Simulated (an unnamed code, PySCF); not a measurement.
A molecule has these computed properties:

```
Item                                                                                                                                                                 Value
----------------------------------------------------------------------------------------------------------------------------------------------------------  --------------
mean static polarisability (PBE/def2-TZVP, PySCF; gas phase, geometry ωB97X-D3(BJ)/def2-SVP)                                                                     103 bohr³
orbital gap (PBE/def2-TZVP, PySCF; gas phase, geometry ωB97X-D3(BJ)/def2-SVP)                                                                                      4.94 eV
highest occupied level (PBE/def2-TZVP, PySCF; gas phase, geometry ωB97X-D3(BJ)/def2-SVP)                                                                          -7.39 eV
atomisation energy (CCSD(T)/CBS(def2-TZVPP,def2-QZVPP) + [CCSDT(Q) - CCSD(T)]/def2-SVP, the unnamed code; electronic, to ground-state atoms. No spin-orbit coupling)  328.6 kcal/mol
atomisation energy De (CCSD(T)/CBS(def2-TZVPPD,def2-QZVPPD), the unnamed code; geometry B3LYP-D3(BJ)/def2-TZVP (unnamed code). Frozen core, no spin-orbit coupling)         327.6 kcal/mol
dipole moment (PBE/def2-TZVP, PySCF; gas phase, geometry ωB97X-D3(BJ)/def2-SVP)                                                                                     0.00 D
```

### Question
Which substance is it?
A) CH3BrFIn (SMILES [CH3][In]([F])[Br])
B) C2H5FOSi2 (SMILES FC1=CO[SiH2][SiH2]1)
C) Br4Si (SMILES Br[Si](Br)(Br)Br)
D) C2H4BrIn (SMILES C=[CH][InH][Br])

### Answer
C, Br4Si (SMILES Br[Si](Br)(Br)Br). The others differ: C2H5FOSi2 (SMILES FC1=CO[SiH2][SiH2]1) has dipole moment 1.43 D (PBE/def2-TZVP, PySCF; gas phase, geometry PBE0-D3(BJ)/def2-SVP) and highest occupied level -5.51 eV (PBE/def2-TZVP, PySCF; gas phase, geometry PBE0-D3(BJ)/def2-SVP); CH3BrFIn (SMILES [CH3][In]([F])[Br]) has dipole moment 3.83 D (PBE/def2-TZVP, PySCF; gas phase, geometry PBE0-D3(BJ)/def2-SVP) and mean static polarisability 70.1 bohr³ (PBE/def2-TZVP, PySCF; gas phase, geometry PBE0-D3(BJ)/def2-SVP); C2H4BrIn (SMILES C=[CH][InH][Br]) has orbital gap 3.72 eV (PBE/def2-TZVP, PySCF; gas phase, geometry PBE0-D3(BJ)/def2-SVP) and highest occupied level -6.44 eV (PBE/def2-TZVP, PySCF; gas phase, geometry PBE0-D3(BJ)/def2-SVP).

The unnamed code is a quantum-chemistry and plane-wave program.
